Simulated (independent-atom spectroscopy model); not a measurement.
## Angle-resolved photoemission from 2.2 nm ZnO on Al₂O₃

Calculated: angle-resolved photoelectron peak ratio of a uniform film on a substrate, with effective attenuation lengths from TPP-2M inelastic mean free paths (nominal band gaps) corrected for elastic scattering by the single-scattering albedo, Dirac-Hartree-Slater cross sections, magic-angle geometry in the dipole approximation. Angles are from the surface normal. Film ZnO (5.21 g/cm³) on Al₂O₃ (3.95 g/cm³), photon energy 1486.7 eV, peaks Zn 2p3/2 (film) and Al 2s (substrate).

Attenuation lengths: 0.908 nm for the film peak in the film, 2.21 nm for the substrate peak in the film and 2.81 nm in the substrate.

The ratio is R = R∞·[1 − exp(−d/(L_f cos θ))]/exp(−d/(L_s cos θ)), with L_f and L_s the first two lengths and R∞ = 6.689 the ratio of the bulk signals, which holds the third.

```
emission angle (°)  film/substrate ratio
                 0                  16.5
                10                  16.8
                20                  17.8
                30                  19.8
                40                  23.5
                45                  26.5
                50                  30.8
                55                  37.4
```
